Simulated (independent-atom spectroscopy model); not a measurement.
# Ion backscattering of Na₁₀SrSn₁₂

Material: Na₁₀SrSn₁₂, density 4.055 g/cm³ (from a DFT-relaxed cell). Calculated for a thin film: kinematic factor at the mean atomic weight, Rutherford cross section in the laboratory frame with L'Ecuyer screening, area = atoms × cross section. Energy loss, isotope splitting and nuclear resonances are left out, resolution is ideal, and atoms about as light as the ion give no peak.

Conditions: 2 MeV ⁷Li ions, scattering angle 160°.

| energy (keV) | assignment | relative intensity | kinematic factor | cross section (b/sr) |
| --- | --- | --- | --- | --- |
| 588 | Na | 3.4 | 0.2941 | 0.311 |
| 1465 | Sr | 4.8 | 0.7325 | 4.38 |
| 1590 | Sn | 100.0 | 0.7949 | 7.59 |

Q: How do the shares of the listed intensity compare with the atomic fractions?

A: Sn: 92.4 % of the intensity, 52.2 % of the atoms; Sr: 4.4 % of the intensity, 4.3 % of the atoms; Na: 3.2 % of the intensity, 43.5 % of the atoms. The Rutherford cross section grows roughly as Z².
